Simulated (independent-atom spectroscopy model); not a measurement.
Calculated thin-foil intensities (RBEB ionisation, xraylib yields and rates) for an ideal detector. Only a fixed set of main lines is modelled (Kα, Kβ; from Sc Lℓ, Lη, Lα, Lβ1-4,6,15, Lγ1-3; from Gd Mα and Mβ, which are rough), and Siegbahn partners within 80 eV are merged at their weighted mean. Lines under 0.5 % are left out. Conditions: 60 keV beam, spectrum up to 20 keV.

Question: Which composition gives this spectrum?

```tsv
energy (keV)	relative intensity
2.377	2.1
2.519	0.62
2.696	56.4
2.834	20.4
2.906	4.7
3.001	3.8
3.045	3.7
3.144	1.4
3.272	1.2
3.364	0.81
3.443	100.0
3.663	42.0
3.734	17.4
3.792	0.76
3.905	11.8
4.132	5.1
4.289	1.8
4.376	3.4
4.730	0.54
4.838	45.1
5.263	19.6
5.276	3.0
5.363	4.5
5.613	7.3
6.054	3.3
6.335	1.7
```

In this model the signal per atom, relative to the largest, is 1.00 for the peak at 2.696, 0.887 for the peak at 3.443, 0.799 for the peak at 4.838.

A. Ce₂Sn₂Rh
B. CeSn₂Rh
C. Ce₂Sn₄Rh
D. Ce₂SnRh

Answer: B. Assignments: 2.377 Rh Lℓ, 2.519 Rh Lη, 2.696 Rh Lα1,2, 2.834 Rh Lβ1, 2.906 Rh Lβ3,4, 3.001 Rh Lβ2,15, 3.045 Sn Lℓ, 3.144 Rh Lγ1, 3.272 Sn Lη, 3.364 Rh Lγ2,3, 3.443 Sn Lα1,2, 3.663 Sn Lβ1, 3.734 Sn Lβ3,4, 3.792 Sn Lβ6, 3.905 Sn Lβ2,15, 4.132 Sn Lγ1, 4.289 Ce Lℓ, 4.376 Sn Lγ2,3, 4.730 Ce Lη, 4.838 Ce Lα1,2, 5.263 Ce Lβ1, 5.276 Ce Lβ4, 5.363 Ce Lβ3, 5.613 Ce Lβ2,15, 6.054 Ce Lγ1, 6.335 Ce Lγ2,3. Intensity over signal per atom gives Rh 56.4/1.00 ≈ 56, Sn 100.0/0.887 ≈ 110, Ce 45.1/0.799 ≈ 56, in the ratio 1 : 2 : 1.
